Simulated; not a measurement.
## Data sheet: AlNi3B (DFT)

AlNi$_{3}$B:
```yaml
crystal:
  lattice:
    - [3.77059, 0.00000, 0.00000]
    - [0.00000, 3.77059, 0.00000]
    - [0.00000, 0.00000, 3.77059]
  atoms:
    - { symbol: Al, position: [0.00000, 0.00000, 0.00000] }
    - { symbol: Ni, position: [0.00000, 0.50000, 0.50000] }
    - { symbol: Ni, position: [0.50000, 0.00000, 0.50000] }
    - { symbol: Ni, position: [0.50000, 0.50000, 0.00000] }
    - { symbol: B, position: [0.50000, 0.50000, 0.50000] }
```

Space group Pm-3m (No. 221), anti-perovskite; conventional cell a = b = c = 3.7706 Å, α = β = γ = 90.00°.

Method: r²SCAN in a plane-wave PAW code. The cell and atoms are relaxed at this level. Other levels are named where they apply.

**Cell and energy**

| Quantity | Result |
|---|---|
| Volume per atom | 10.72 Å³ |
| Density | 6.62 g/cm³ |
| Formation energy from the elements (no fitted shifts) | -0.30 eV/atom |

**Electronic structure**

| Quantity | Value |
|---|---|
| Electronic character | metallic (no gap) |
| Density of states at the Fermi level | 0.45 states/eV per atom (mean over ±0.08 eV) |

**Magnetism**

| Property | Value |
|---|---|
| Magnetic order | non-magnetic (starting moments vanished) |

**Mechanics**

| Item | Result |
|---|---|
| Bulk modulus (Birch–Murnaghan fit) | 1950 kbar |
| Pressure derivative B′ | 4.4 |
| Elastic constants (relaxed ions, GPa) | C11 = 399, C12 = 94.2, C44 = 39.0 |
| Mechanical stability | stable (all eigenvalues of C positive) |
| Hill bulk and shear moduli | 196 and 69.9 GPa |
| Young's modulus | 187 GPa |
| Poisson's ratio | 0.34 |
| Debye temperature from the elastic constants | 492 K |

**Charges**

| Item | Result |
|---|---|
| Bader charges | Al +1.53, Ni -0.41, B -0.30 e |

The start of the workflow was typed in or built on a structure type; neither database checked (COD, Materials Project) lists it. Whether it is the stable phase at ambient conditions was not checked. The r²SCAN relaxation kept the symmetry of its start; whether a distortion lowers the energy is not shown. The workflow began spin-polarised and lost its moments. As this level gives no gap, shear constants depend on the k-mesh and smearing (Fermi–Dirac, 0.1 eV here). The references are the lowest solids computed at this level, not always the standard phases.

Potentials: the earlier of the program's two PAW sets. The files were generated under PBE; for other functionals the program regenerates the frozen cores, and for LDA and PBEsol the local potential too.
